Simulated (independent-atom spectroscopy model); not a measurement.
**ScRu₂: ion backscattering**

Material: ScRu₂, density 8.44 g/cm³ (from a DFT-relaxed cell). Simulated ion backscattering from a thin film (Rutherford cross sections with L'Ecuyer screening, mean atomic weights, no energy loss or resonances); ideal resolution, and atoms about as light as the ion give no peak.

Conditions: 1.5 MeV ⁴He ions, scattering angle 170°.

| energy (keV) | assignment | relative intensity | kinematic factor | cross section (b/sr) |
| --- | --- | --- | --- | --- |
| 1052 | Sc | 11.3 | 0.7016 | 1.01 |
| 1282 | Ru | 100.0 | 0.8545 | 4.47 |
